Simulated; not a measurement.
²⁰⁹Bi nuclear quadrupole resonance in Bi₂Se₃

Cell: a COD entry whose atoms were relaxed with PBE, the cell held.

```
Bi Se
1.0
     1.96496    1.13447    9.14266
    -1.96496    1.13447    9.14266
     0.00000   -2.26894    9.14266
Bi Se
2 3
Direct
  0.59732 0.59732 0.59732
  0.40268 0.40268 0.40268
  0.79544 0.79544 0.79544
  0.20456 0.20456 0.20456
  0.00000 0.00000 0.00000
```

Atom numbers follow the list; atoms alike are taken as one site, whose name carries the number of the first.

Method: Kohn–Sham DFT, PBEsol, plane waves and PAW, scalar-relativistic, 420 eV cutoff, Γ-centred 14×14×14 k-points, Fermi–Dirac smearing 0.05 eV.

²⁰⁹Bi: I = 9/2, Q = -516.0 mb (year-2017 value). Static lattice, zero field.

Question: Predict the zero-field ²⁰⁹Bi lines of each site.

Answer: For I = 9/2 and η = 0 the lines are |C_Q|/24 times 1, 2, 3 and 4; η shifts the lowest up most.

```
site  atoms  V_zz (10²¹ V/m²)  C_Q (MHz)     η  line frequencies (MHz)
  Bi   1, 2              2.54      -31.7  0.00  1.32, 2.64, 3.96, 5.28
```

An axis of threefold or higher order runs through Bi, so V_zz lies along it and η is zero.

At this cell the PBEsol pressure is 8 GPa, so with PBEsol the cell would grow if it were relaxed. With no gap above 0.1 eV, as in a metal, the gradients can converge slowly in k. Spin–orbit coupling is left out, which by the program's warning shifts gradients at and beside heavy atoms such as Bi by some per cent, and by up to a factor of two. Newer work puts Q(²⁰⁹Bi) near −420 mb, which would lower these couplings by about a fifth. Semilocal functionals make gaps too small and can close them, so the real compound need not be a metal.

Hardware: 1 thread of Intel Xeon 6975P-C (Granite Rapids) (x86_64; 16 cores open to the job, memory cap 3.0 GiB, no GPU), a shared host with a load of 0.4 a core. Wall time 67 s, CPU time 67 s, peak memory 1.2 GiB.
